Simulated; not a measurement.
Li6MnF8 — contact hyperfine fields

Cell: a Materials Project structure (computed, not necessarily an observed phase).

```
Li Mn F
1.0
     0.00000    4.21428    4.21428
     4.21428    0.00000    4.21428
     4.21428    4.21428    0.00000
Li Mn F
6 1 8
Cartesian
  2.1071 2.1071 4.2143
  0.0000 2.1071 2.1071
  2.1071 2.1071 0.0000
  2.1071 4.2143 2.1071
  2.1071 0.0000 2.1071
  4.2143 2.1071 2.1071
  0.0000 0.0000 0.0000
  2.0790 4.2143 4.2143
  4.2143 4.2143 6.3495
  4.2143 2.0790 4.2143
  4.2143 6.3495 4.2143
  2.1071 2.1071 2.1071
  6.3214 6.3214 6.3214
  6.3495 4.2143 4.2143
  4.2143 4.2143 2.0790
```

Sites (sets of like atoms) are named by element and the number of their first atom in this list.

The numbers come from a DFT calculation (r2SCAN, plane waves and PAW with frozen cores, scalar-relativistic, collinear spin, 500 eV cutoff, Γ-centred 5×5×5 k-points, Fermi–Dirac smearing 0.02 eV). Start moments as typed (μB): 5 on each Mn, none on the rest.

B_c = (2μ₀/3)μB(ρ↑ − ρ↓), with the spin density averaged over the Thomson radius around the nucleus, 7.77 T per e/Å³, positive along the up direction of the run. The valence column is what the valence and semicore waves of the PAW files give as listed; the rest comes from solving these waves and the inner shells again in each spin's potential.

Question: Give the site moments and the Fermi-contact fields.

Answer: The cell's net moment is 5.00 μB; the site moments, counted in spheres around the atoms, add up to 4.44 μB, and the difference lies between the spheres. One atom of each set is listed.

```tsv
site	atom	m (μB)	B_c (T)	valence column (T)	rest (T)
Li	1	0.00	0.0	0.0	0.0
Mn	7	4.17	-34.3	47.0	-81.4
F8	8	0.05	4.0	5.0	-1.0
F12	12	0.00	-0.1	-0.1	0.0
```

On Mn the field amounts to -8.2 T per μB of the site's moment: core polarisation sets it against the moment.

The program didn't check the stability of this electronic state in full, so a lower one may lie near. All moments on Mn are parallel here (one such atom a cell), as the cell imposes; many such compounds order antiparallel, where fields on atoms that lie between magnetic neighbours largely cancel. The magnetic order is the one that the run reached from its start moments, not necessarily the measured one. Semilocal functionals underestimate core polarisation, so for a given moment the contact field on a magnetic ion comes out too small, by up to a factor of two. Orbital and dipolar fields are left out; they are small for half-filled shells and for d³ or d⁸ ions in regular octahedra, but can rival the contact field on other open-shell ions. Fields under about 2 T can be off by more than a tenth.

The run took 28 s of wall time (27 s of CPU time) and 0.97 GiB at its peak, on 1 thread of Intel Xeon 6975P-C (Granite Rapids) (x86_64; 16 cores open to the job, memory cap 3.0 GiB, no GPU), a shared host with a load of 1.0 a core.
